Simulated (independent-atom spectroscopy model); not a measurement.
Simulated ion backscattering from a thin film (Rutherford cross sections with L'Ecuyer screening, mean atomic weights, no energy loss or resonances); ideal resolution, and atoms about as light as the ion give no peak. Conditions: 2 MeV ⁴He ions, scattering angle 165°.

Question: Which composition gives this spectrum?

```
energy (keV)  relative intensity
         862                14.4
        1529                25.0
        1783               100.0
```

In this model the signal per atom, relative to the largest, is 0.0239 for the peak at 862, 0.250 for the peak at 1529, 1.00 for the peak at 1783.

A. BaNiF₆
B. Ba₂Ni₂F₅
C. Ba₂Ni₇F₁₈
D. BaNiF₄

Answer: A. Assignments: 862 F, 1529 Ni, 1783 Ba. Intensity over signal per atom gives F 14.4/0.0239 ≈ 600, Ni 25.0/0.250 ≈ 100, Ba 100.0/1.00 ≈ 100, in the ratio 6 : 1 : 1.
